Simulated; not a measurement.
## Relaxing AcSe3

Method: LDA, scalar-relativistic; no spin polarisation; PAW, 600 eV, Γ-centred 10×10×10 mesh, 0.05 eV Gaussian smearing; PAW files: the program's generated set soft_2.

The chain of runs began from a structure of the Materials Project database, expanded in volume; all values here are this work's own. Such entries can be computed or ordered models and not known phases.

Starting cell:

```cif
data_structure
_symmetry_space_group_name_H-M 'P 1'
_symmetry_Int_Tables_number 1
_cell_length_a 6.4284
_cell_length_b 6.4284
_cell_length_c 6.4284
_cell_angle_alpha 139.505
_cell_angle_beta 139.505
_cell_angle_gamma 58.605
_cell_volume 110.98
loop_
_atom_site_label
_atom_site_type_symbol
_atom_site_fract_x
_atom_site_fract_y
_atom_site_fract_z
_atom_site_occupancy
Ac1 Ac 0.00000 0.00000 0.00000 1
Se1 Se 0.75000 0.25000 0.50000 1
Se2 Se 0.25000 0.75000 0.50000 1
Se3 Se 0.50000 0.50000 0.00000 1
```

The steps in volume:

```
run  level    k-mesh                                   kind  V (Å³/atom)  P (GPa)  E − E(final) (meV/atom)  gap on the mesh (eV)
  1    LDA     6×6×6                             fixed cell        27.75     -8.3                        –                 metal
  2    LDA     6×6×6  shape and atoms relaxed, volume fixed        27.75     -7.6                        –                 metal
  3    LDA     6×6×6  shape and atoms relaxed, volume fixed        26.36     -6.1                        –                 metal
  4    LDA     6×6×6  shape and atoms relaxed, volume fixed        25.04     -3.5                        –                 metal
  5    LDA     6×6×6  shape and atoms relaxed, volume fixed        24.28     -1.7                        –                 metal
  6    LDA  10×10×10  shape and atoms relaxed, volume fixed        24.28     -1.6                      0.0                 metal
```

At this volume the pressure is -1.6 GPa, so the search was stopped short, and this level's equilibrium lies at a smaller volume.

The final structure (symmetry read at 0.01 Å). The structure is tetragonal, space group I4/mmm (No. 139). Conventional cell: a = 4.279 Å, b = 4.279 Å, c = 10.605 Å, α = 90.00°, β = 90.00°, γ = 90.00°. Around Ac (site symmetry 4/mmm) lie 12 Se at 3.03 to 3.41 Å. Around Se (site symmetry -4m2) lie 8 Se at 3.03 to 3.41 Å and 4 Ac at 3.41 Å. Around Se (site symmetry 4/mmm) lie 4 Ac at 3.03 Å and 8 Se at 3.41 Å. (Neighbours are counted to 15 % beyond the shortest distance.)

At the final geometry the gap, band path included, is zero (metallic). The runs in the table took roughly 10 core-minutes.

**What lies behind the numbers.**

With 69 valence electrons in the calculation's cell and no magnetic order, the bands, two electrons each, can't all be full or empty: band theory demands a metal. A formal count (Ac³⁺, Se²⁻) falls 3 electrons a formula unit short of closing the anions' shells, so the anion bands keep holes, which fits the metal found.

Scalar-relativistic only: spin–orbit splittings of the heavy atoms' levels are missing. Spin polarisation wasn't tried.

Hardware used for the timed run behind this: 4 threads of Arm Neoverse N1. The host was shared with other jobs. The program was a development build.
